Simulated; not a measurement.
Values for one crystal, relaxed and computed with plane-wave PAW r²SCAN; other levels are named.

```yaml
volume_per_atom: 19.63 Å³
band_gap: 5.49 eV (smallest direct gap 5.49 eV)
conduction_band_minimum: at Γ
valence_band_maximum: on the F–Γ line, 12 % of the way from F
Formation energy from the elements (no fitted shifts): -2.27 eV/atom
```

### Question
Which of these materials gives this?
A. La2S3O12, R-3c (La on 12c, S on 18e, O on 36f, O on 36f)
B. Ba2MgMoO6, Fm-3m (Ba on 8c, Mg on 4b, Mo on 4a, O on 24e)
C. Li2ZrO3, C2/c (Pearson symbol mS24)
D. Na4CoO3, Cc (Pearson symbol mS32)

### Answer
A, La2S3O12, R-3c (La on 12c, S on 18e, O on 36f, O on 36f)

The first step of the workflow began from a Materials Project structure, measured or hypothetical; the Crystallography Open Database copy checked does not list it. Whether it is the stable phase at ambient conditions was not checked. The cell was relaxed with r²SCAN under the symmetry of its start; its stability against distortions is not shown here. The references are the lowest solids computed at this level, not always the standard phases (solids in place of the gases). Scalar-relativistic: spin–orbit coupling is off unless named, which matters more the heavier the elements.

Potentials: the later of the program's two PAW sets.
